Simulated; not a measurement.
Relaxed-ion elastic tensor of Be2Ru (cubic Laves (MgCu2 type), Fd-3m) in GPa (Voigt order), PBEsol (plane waves, PAW); density 7.06 g/cm³, 9.34 Å³ per atom.

```tsv
	1	2	3	4	5	6
1	407	127	127	0.0	0.0	0.0
2	127	407	127	0.0	0.0	0.0
3	127	127	407	0.0	0.0	0.0
4	0.0	0.0	0.0	143	0.0	0.0
5	0.0	0.0	0.0	0.0	143	0.0
6	0.0	0.0	0.0	0.0	0.0	143
```

Q: Is the crystal mechanically stable?

A: Yes: the smallest eigenvalue of C is 143 GPa.

Q: Work out the Voigt, Reuss and Hill averages.

A: K_V = 221, K_R = 221, K_H = 221; G_V = 142, G_R = 141, G_H = 142 GPa.

Q: Give Young's modulus, Poisson's ratio, Pugh's ratio and the universal anisotropy index.

A: E = 9KG/(3K + G) = 350 GPa; ν = 0.24; K/G = 1.56 (brittle by the Pugh limit of 1.75); A_U = 5G_V/G_R + K_V/K_R − 6 = 0.00.

Q: Estimate the sound speeds and the Debye temperature.

A: v_l = √((K + 4G/3)/ρ) = 7610 m/s, v_t = √(G/ρ) = 4480 m/s, mean 4960 m/s; Θ = (h/k)(3n/4πV)^(1/3) v_m = 702 K.

Q: Give the Zener ratio and Young's modulus along [100], [110] and [111].

A: A = 2C44/(C11 − C12) = 1.02; 1/E = S11 − 2(S11 − S12 − S44/2)Γ with Γ = 0, 1/4, 1/3 gives 346, 351, 352 GPa.

Q: Solve the Christoffel equation for the three sound speeds along [100], [110], [111].

A: Eigenvalues of C_ijkl n_j n_l equal ρv². In km/s, slowest first: [100] 4.50, 4.50, 7.59; [110] 4.45, 4.50, 7.62; [111] 4.46, 4.46, 7.63.

A made-up cell: these elements were put on the sites of a structure type; neither database checked (COD, Materials Project) lists it. Its standing as an ambient phase is unchecked. Symmetry was held in the PBEsol relaxation; whether a distortion lowers the energy is not shown. The run is not spin-polarised. As this level gives no gap, shear constants depend on the k-mesh and smearing (Fermi–Dirac, 0.1 eV here).

Potentials: the earlier of the program's two PAW sets. The files were generated under PBE; for other functionals the program regenerates the frozen cores, and for LDA and PBEsol the local potential too.
